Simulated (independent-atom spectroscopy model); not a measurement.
Calculated: angle-resolved photoelectron peak ratio of a uniform film on a substrate, with effective attenuation lengths from TPP-2M inelastic mean free paths (nominal band gaps) corrected for elastic scattering by the single-scattering albedo, Dirac-Hartree-Slater cross sections, magic-angle geometry in the dipole approximation. Angles are from the surface normal. Film Si₃N₄ (3 g/cm³) on GaN (6.15 g/cm³), photon energy 1253.6 eV, peaks Si 2s (film) and Ga 3p3/2 (substrate).

Attenuation lengths: 2.34 nm for the film peak in the film, 2.43 nm for the substrate peak in the film and 1.76 nm in the substrate.

**Question.** The model is R = R∞·[1 − exp(−d/(L_f cos θ))]/exp(−d/(L_s cos θ)), with L_f and L_s the lengths of the film and substrate peaks in the film, and R∞ = 0.5181 the ratio of the two bulk signals. How thick is the film?

| emission angle (°) | film/substrate ratio |
| --- | --- |
| 0 | 0.680 |
| 10 | 0.695 |
| 20 | 0.745 |
| 30 | 0.843 |
| 40 | 1.02 |
| 45 | 1.17 |
| 50 | 1.38 |
| 55 | 1.69 |

**Answer.** d = 2.0 nm. At normal emission 1 − exp(−d/L_f) = 0.575 and exp(−d/L_s) = 0.438, which gives R ≈ 0.680.
